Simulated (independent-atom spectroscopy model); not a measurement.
# X-ray reflectivity of Ir / Si

Calculated: specular X-ray reflectivity by Parratt recursion with Névot-Croce roughness and Henke factors; no beam divergence or background; θ is the grazing angle of incidence, not 2θ. Photon energy 10000 eV; layers from the top.

```csv
layer,density (g/cm³),thickness (nm),roughness of its top (nm)
Ir,19.69,8.25,0.8
Si,2.33,substrate,0.79
```

```
θ (°)  log₁₀ R
  0.1    -0.02
 0.15    -0.02
  0.2    -0.04
 0.25    -0.05
  0.3    -0.07
 0.35    -0.11
  0.4    -0.18
 0.45    -0.32
  0.5    -0.62
 0.55    -1.19
  0.6    -2.32
 0.65    -2.32
  0.7    -1.91
 0.75    -1.89
  0.8    -2.05
 0.85    -2.39
  0.9    -2.94
 0.95    -4.02
    1    -3.92
 1.05    -3.40
  1.1    -3.27
 1.15    -3.34
  1.2    -3.55
 1.25    -3.90
  1.3    -4.48
 1.35    -5.66
  1.4    -5.38
 1.45    -4.87
  1.5    -4.75
 1.55    -4.82
  1.6    -5.02
 1.65    -5.35
  1.7    -5.88
 1.75    -6.87
  1.8    -7.34
 1.85    -6.58
  1.9    -6.41
 1.95    -6.45
    2    -6.63
 2.05    -6.94
  2.1    -7.41
 2.15    -8.18
```

The reflectivity stays below one half from 0.45° on. Away from its ends the grid shows 4 minima deeper than 0.02 in log₁₀ R, and log₁₀ R is -8.2 at 2.15°.
